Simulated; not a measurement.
TiN:
```
CELL_PARAMETERS angstrom
      0.00000     2.12339     2.12339
      2.12339     0.00000     2.12339
      2.12339     2.12339     0.00000
ATOMIC_POSITIONS crystal
  Ti 0.50000 0.50000 0.50000
  N  0.00000 0.00000 0.00000
```

Relaxed with PBE. Special points in fractions of this cell's reciprocal vectors: Γ (0.000, 0.000, 0.000); X (0.500, 0.000, 0.500); U (0.625, 0.250, 0.625); K (0.375, 0.375, 0.750); L (0.500, 0.500, 0.500); W (0.500, 0.250, 0.750).

Problem. List the band energies nearest the Fermi level at these points for PBE (plane waves, PAW).

Solution. In eV from the Fermi level; about four levels below and three above (degenerate sets whole), none deeper than 8.9 eV; … stands for higher levels left out; points with the same levels are listed once.

```
k                                below           above
-  -----------------------------------  --------------
Γ  -2.04 -2.04 -2.04 -0.60 -0.60 -0.60               …
X              -5.82 -3.23 -3.23 -3.05  1.64 2.38 2.38
U              -5.80 -5.71 -4.45 -0.46  1.98 2.31 3.58
L                    -8.06 -5.46 -5.46  1.68 1.68 2.35
W                    -5.46 -5.46 -5.35  0.92 0.92 2.39
```

Space group Fm-3m (rock salt). The cell was relaxed with PBE under the symmetry of its start. No spin polarisation was allowed. The volume moved by -18 % from the start of the relaxation. With an odd number of electrons in the cell and no spin polarisation, the count alone makes it a metal.

Potentials: the later of the program's two PAW sets.
